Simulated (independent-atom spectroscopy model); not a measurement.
Simulated ion backscattering from a thin film (Rutherford cross sections with L'Ecuyer screening, mean atomic weights, no energy loss or resonances); ideal resolution, and atoms about as light as the ion give no peak. Conditions: 2 MeV ⁴He ions, scattering angle 150°.

**Question.** Which composition gives this spectrum?

```
energy (keV)  relative intensity
         770                 1.3
        1037                0.64
        1853               100.0
```

In this model the signal per atom, relative to the largest, is 0.00955 for the peak at 770, 0.0192 for the peak at 1037, 1.00 for the peak at 1853.

A. Na₂PtO₂
B. Na₄PtO₄
C. NaPt₃O₄
D. Na₂PtO₃

**Answer.** C. Assignments: 770 O, 1037 Na, 1853 Pt. Intensity over signal per atom gives O 1.3/0.00955 ≈ 130, Na 0.64/0.0192 ≈ 33, Pt 100.0/1.00 ≈ 100, in the ratio 4 : 1 : 3.
